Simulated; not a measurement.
Data:

Cu$_{3}$N (ReO3 type, space group Pm-3m)

```
Cu3N
1.0
    7.65373     0.00000     0.00000
    3.82686     3.82686     0.00000
    0.00000     0.00000     3.82686
N Cu
2 6
Direct
  0.00000   0.00000   0.00000
  0.50000   0.00000   0.00000
  0.25000   0.00000   0.00000
  0.75000   0.00000   0.00000
  0.00000   0.00000   0.50000
  0.50000   0.00000   0.50000
  0.75000   0.50000   0.00000
  0.25000   0.50000   0.00000
```

The atoms are displaced by Q × the pattern below (from a DFPT mode at M = (0.5, 0.5, 0.0), largest move 1; Q in Å), at fixed cell. It is one choice among 2 degenerate patterns. (q is in reciprocal vectors of the primitive cell; the cell shown is doubled to hold the pattern.)

| atom | x | y | z |
|---|---|---|---|
| N1 | 0.000 | -0.032 | 0.000 |
| N2 | 0.000 | 0.032 | 0.000 |
| Cu5 | 0.000 | 1.000 | 0.000 |
| Cu6 | 0.000 | -1.000 | 0.000 |

Atoms not listed stay in place.

Calculation: PBE (plane waves to 420 eV, PAW, scalar-relativistic). k mesh 9×9×9 (Γ-centred), Fermi-Dirac smearing 0.05 eV. The energy includes the smearing's −TS. Cu3N is run without spin polarisation. Cu3N was relaxed with its symmetry unable to fall. ΔE is measured from the undisplaced structure.

The scan covers Q from -0.100 to 0.100 Å in 13 points.

Problem. Which space group does the distorted structure have?

Solution. Cmmm (No. 65), lowered from Pm-3m.

Problem. Is this a single well or a double well?

Solution. A single well with its minimum at or next to zero displacement.

Problem. What is the energy change at Q = 0.100 Å?

Solution. 18.1 meV/cell.

Problem. What harmonic wavenumber does the curvature at Q = 0 give?

Solution. 87 cm⁻¹.

(A displaced cell: forces are minus the slopes of the energy, force constants its curvatures, and phonons follow from these.)
